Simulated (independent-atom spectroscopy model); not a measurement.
ZnCdCu₄Sn₂S₈: ion backscattering

Material: ZnCdCu₄Sn₂S₈, density 4.525 g/cm³ (from a DFT-relaxed cell). Simulated ion backscattering from a thin film (Rutherford cross sections with L'Ecuyer screening, mean atomic weights, no energy loss or resonances); ideal resolution, and atoms about as light as the ion give no peak.

Input settings:

```yaml
task: "rbs"
elements: ["Zn", "Cd", "Cu", "Sn", "S"]
counts: [1, 1, 4, 2, 8]
density: 4.525   # g/cm^3
ion: "He"
ion_energy: 2.0   # MeV
scattering_angle: 120   # deg
```

Conditions: 2 MeV ⁴He ions, scattering angle 120°.

| energy (keV) | assignment | relative intensity | kinematic factor | cross section (b/sr) |
| --- | --- | --- | --- | --- |
| 1372 | S | 40.6 | 0.6861 | 0.578 |
| 1655 | Cu | 67.4 | 0.8276 | 1.92 |
| 1664 | Zn | 18.0 | 0.8320 | 2.05 |
| 1797 | Cd | 46.1 | 0.8986 | 5.25 |
| 1808 | Sn | 100.0 | 0.9038 | 5.70 |

Question: How do the shares of the listed intensity compare with the atomic fractions?

Answer: Sn: 36.8 % of the intensity, 12.5 % of the atoms; Cu: 24.8 % of the intensity, 25.0 % of the atoms; Cd: 16.9 % of the intensity, 6.2 % of the atoms; S: 14.9 % of the intensity, 50.0 % of the atoms; Zn: 6.6 % of the intensity, 6.2 % of the atoms. The Rutherford cross section grows roughly as Z².
